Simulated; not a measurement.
## What settings do to one calculation: a S vacancy next to a S vacancy in wurtzite CdS, 14 atoms, charge +1

unnamed code (PAW, plane waves), atoms fixed. The base input:

```yaml
crystal:
  lattice:
    - [8.247003, 0.000000, 0.000000]
    - [0.000000, 7.142114, 0.000000]
    - [0.000000, 0.000000, 6.710628]
  atoms:
    - { symbol: Cd, position: [0.249909, 0.163959, 0.496508], spin: 0.5 }
    - { symbol: Cd, position: [0.001736, 0.666960, 0.495719] }
    - { symbol: Cd, position: [0.749049, 0.167353, 0.498328], spin: 0.5 }
    - { symbol: Cd, position: [0.499276, 0.670316, 0.500799], spin: 0.5 }
    - { symbol: Cd, position: [0.000243, 0.328994, 0.000018], spin: 0.5 }
    - { symbol: Cd, position: [0.501971, 0.330865, 0.997178], spin: 0.5 }
    - { symbol: Cd, position: [0.249237, 0.829897, 0.995551], spin: 0.5 }
    - { symbol: Cd, position: [0.749594, 0.834222, 0.999160] }
    - { symbol: S, position: [0.002968, 0.329829, 0.375480] }
    - { symbol: S, position: [0.249837, 0.829560, 0.376325] }
    - { symbol: S, position: [0.749972, 0.833289, 0.373697] }
    - { symbol: S, position: [0.000859, 0.669797, 0.879449] }
    - { symbol: S, position: [0.749346, 0.167073, 0.877811] }
    - { symbol: S, position: [0.499843, 0.669649, 0.879469] }
  symmetry: { detect: false }
kpoints:
  mp_grid: { grid: [1, 1, 1], shift: [0.25, 0.25, 0.25] }
hamiltonian:
  xc: pbesol
total_charge: 1
magnetization:
  spin_polarized: true
scf:
  occupations: { method: fermi_dirac, width: 0.01 }
output:
  forces: true
  eigenvalues: true
  populations: true
  charged_corrections: { epsilon: 9 }
```

Command:

```sh
dft run in.yaml --threads 2 --pin off --max-ram 20900MiB --runs-dir r --events-out ev --progress --plain
```

It converged in 14 iterations and 8.9 s of wall time on 2 threads of an EPYC 7R13 processor, on a host shared with other runs; peak host memory 0.96 GiB; largest force component 0.61 eV/Å. The cutoff was the default, 420 eV. The base isn't a converged reference: it has few k points, and its atoms are unrelaxed. Each run below changes the keys shown and caps the iterations.

```tsv
run	changed	ending	iterations	free energy less the base (meV per atom)	rms change of forces (eV/Å)	change of pressure (GPa)	wall time (s, shared host)
1	n_extra_bands 60, mixing beta 0.01, ecutwfc 120 eV, max_iter 50	converged	39	122468.6	0.490	–	4.4 CPU
2	xc pbe, accuracy low (cutoff and grids as in the base), max_iter 90, k points a 2×2×1 mesh centred on Γ	converged	13	other zero	0.350	–	6.1 GPU
3	n_extra_bands 1, max_iter 80, total_charge 2	refused	–	–	–	–	–
4	ecutrho_ratio 3, max_iter 50	converged	14	0.0	0.000	–	7.5 CPU
5	max_iter 100, total_charge -1	converged	14	other zero	0.482	–	6.9 CPU
7	xc_grid 3 (2 is the default), max_iter 2	not converged	–	–	–	–	–
8	max_iter 70, k points a 2×2×2 mesh centred on Γ	converged	14	-4.5	0.140	–	4.5 GPU
9	xc_grid 1 (2 is the default), max_iter 100, total_charge 7	converged	25	other zero	0.864	–	12 CPU
10	max_iter 9, n_extra_bands 0, ecutrho_ratio 1	refused	–	–	–	–	–
```

«Other zero»: another functional, charge or dispersion term moves the zero of energy, so the difference says nothing of accuracy.

Runs lost to time or memory, or doubtful for a known weakness of the program, are left out.

**Question.** Which changes leave the result alone, and which of the same physical model moves the forces most?

**Answer.** The forces move by under 0.002 eV/Å in run 4. Run 1 (n_extra_bands 60, mixing beta 0.01, ecutwfc 120 eV, max_iter 50) moves them most among the runs with the same functional, charge and dispersion term, by 0.490 eV/Å.

**Question.** Why did some runs give no result?

**Answer.** - run 3: inconsistent input (scf.n_extra_bands): n_bands = 98 cannot host the net starting moment |Σ_I m_I| = 3.0000 μB: with N_el = 194 the majority spin channel must hold (N_el + |M|)/2 = 98.5000 electrons at no more than one per band — at least 99 bands (98 bands …
- run 7: did not converge after 2 iterations: dr2 = 1.58e0 (threshold 1.00e-7), under the density mixer `msr1`, which `scf.mixing.algorithm: auto` chose by the deck's other keys (type `scf.mixing.algorithm: msr1` to keep it);
- run 10: inconsistent input (scf.n_extra_bands): n_bands = 98 cannot host the net starting moment |Σ_I m_I| = 3.0000 μB: with N_el = 195 the majority spin channel must hold (N_el + |M|)/2 = 99.0000 electrons at no more than one per band — at least 99 bands (98 bands …
